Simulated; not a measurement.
VGeN$_{4}$Si:
```xyz
7
Lattice="2.9427 0.0000 0.0000 -1.4713 2.5484 0.0000 0.0000 0.0000 41.0000" Properties=species:S:1:pos:R:3 pbc="T T F"
N      1.4713     0.8495    16.9460
Si     0.0000     0.0000    17.4479
N      0.0000     0.0000    19.2017
V      0.0000     1.6989    20.3598
N      0.0000     0.0000    21.5044
Ge     0.0000     0.0000    23.3822
N      1.4713     0.8495    24.0540
```
The run is spin-polarised.
Free-standing layer in the xy plane with vacuum along z and no interaction between images.

Relaxed with PBE.

Q: All from PBE in a plane-wave PAW code, unless another level is named. Give the magnetic order.

A: ferromagnetic.

Q: Give the net moment.

A: 0.14 μB per atom.

Space group P3m1 (Janus MA2Z4-type). The layer was typed in or built on a layer type; whether it exists free-standing was not checked. Symmetry was held in the PBE relaxation; its stability against distortions is not shown here. Spin order of the final state: ferromagnetic, chosen from 2 collinear starts compared on coarse meshes (ties went to the first, and starts can fall back to one state), not a proven ground state. No Hubbard U is applied.

Potentials: the later of the program's two PAW sets.
